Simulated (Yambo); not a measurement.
```
CELL_PARAMETERS angstrom
      2.50786     0.00000     0.00000
     -1.25393     2.17187     0.00000
      0.00000     0.00000    13.00000
ATOMIC_POSITIONS crystal
  B  0.66667 0.33333 0.00000
  N  0.33333 0.66667 0.00000
```

The layer was cut from Materials Project entry mp-984 and relaxed with PBE+D3(BJ) in a cell 13.0 Å high, with the Coulomb interaction truncated along z.

Q: Where are the main features of Im α from RPA with local fields on PBE bands (Yambo; 30×30×1 mesh, 16 bands, 2 Ry local-field block, 0.2 eV broadening; field along x)?

A: Peaks at 5.8 eV (2.7), 14.0 eV (2.0), heights in brackets (Å). α is the in-plane polarisability per area of the layer, a length; absorbance is 4πω Im α/c. Structure narrower than a few tenths of an eV can come from the finite k mesh. Convergence of the RPA response with its 30×30×1 mesh was not tested. No excitonic effects at this level.
